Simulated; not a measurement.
A starting guess for Al2O3:

```xyz
10
Lattice="2.3791 1.3736 4.3299 -2.3791 1.3736 4.3299 0.0000 -2.7471 4.3299" Properties=species:S:1:pos:R:3 pbc="T T T"
Al     0.0000     0.0000     4.5761
Al     0.0000     0.0000     1.9187
Al     0.0000     0.0000     8.4136
Al     0.0000     0.0000    11.0710
O     -0.9221     1.3736     7.5773
O     -0.7285    -1.4853     7.5773
O      1.6506     0.1118     7.5773
O      0.9221    -1.3736     5.4124
O      0.7285     1.4853     5.4124
O     -1.6506    -0.1118     5.4124
```

Q: What pressure and largest force component does the unnamed program at the PBE level (PAW) find here?

A: 7.8 GPa and 0.05 eV/Å.

Q: Cell and atoms are relaxed under the start's symmetry. What changes?

A: The volume grows by 3.2 % and the energy changes by -6 meV/atom; space group R-3c. Structure at the end of this first relaxation, on a 6×6×6 k-mesh:
```xyz
10
Lattice="2.4043 1.3881 4.3746 -2.4043 1.3881 4.3746 0.0000 -2.7763 4.3746" Properties=species:S:1:pos:R:3 pbc="T T T"
Al     0.0000     0.0000     4.6214
Al     0.0000     0.0000     1.9404
Al     0.0000     0.0000     8.5023
Al     0.0000     0.0000    11.1833
O     -0.9321     1.3881     7.6555
O     -0.7361    -1.5013     7.6555
O      1.6682     0.1131     7.6555
O      0.9321    -1.3881     5.4682
O      0.7361     1.5013     5.4682
O     -1.6682    -0.1131     5.4682
```

The cell was relaxed with PBE under the symmetry of its start.

Potentials: the later of the program's two PAW sets.
